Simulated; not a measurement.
**How far is this MnS from the hull?**

These are results of DFT PBE, scalar-relativistic, plane waves, PAW, not measurements. Settings: cutoff 420 eV, Γ-centred meshes spaced at most about 0.3 Å⁻¹, and about 0.25 Å⁻¹ or finer for metals (2π included), Gaussian smearing. Spin is collinear.

Energies over the elements count from the elements' standard structures at the same level, with no fitted energy shifts.

These are static total energies at zero pressure. No Hubbard U is applied to the 3d shell of Mn. The reference form of S is held partly by dispersion forces, which this level lacks. Another magnetic order may lie lower.

The competitors are the elements and 2 reference phases of this chemical system (from databases or known types: MnS, MnS2), relaxed at the same level; other known phases may be missing.

The candidate was reached from: 6-connected net, two elements alternating.

```cif
data_structure
_symmetry_space_group_name_H-M 'P-6m2'
_symmetry_Int_Tables_number 187
_cell_length_a 3.2359
_cell_length_b 3.2359
_cell_length_c 3.1073
_cell_angle_alpha 90.000
_cell_angle_beta 90.000
_cell_angle_gamma 120.000
_cell_volume 28.18
loop_
_atom_site_label
_atom_site_type_symbol
_atom_site_symmetry_multiplicity
_atom_site_Wyckoff_symbol
_atom_site_fract_x
_atom_site_fract_y
_atom_site_fract_z
_atom_site_occupancy
Mn1 Mn 1 e 0.66667 0.33333 0.00000 1
S1 S 1 d 0.33333 0.66667 0.50000 1
```

Question: Where does it stand against these competitors?

Answer: Not the lowest form: another structure of the same formula lies lower. Its formation energy is -0.335 eV/atom. The lowest competing phase at this composition is this:

| phase | space group | source | share of atoms | ΔE_f (eV/atom) |
| --- | --- | --- | --- | --- |
| MnS | R-3m (No. 166) | Materials Project | 1.0000 | -0.530 |

The candidate lies 195 meV/atom above this phase. The candidate matches no cell in the subsets of the Crystallography Open Database and the Materials Project at hand. It is metastable at best. Whether it is a true minimum wasn't tested by phonons. The Crystallography Open Database lists this formula in another space group (No. 186, 216, 225). It has the tungsten carbide type. It carries parallel moments up to 2.9 μB.
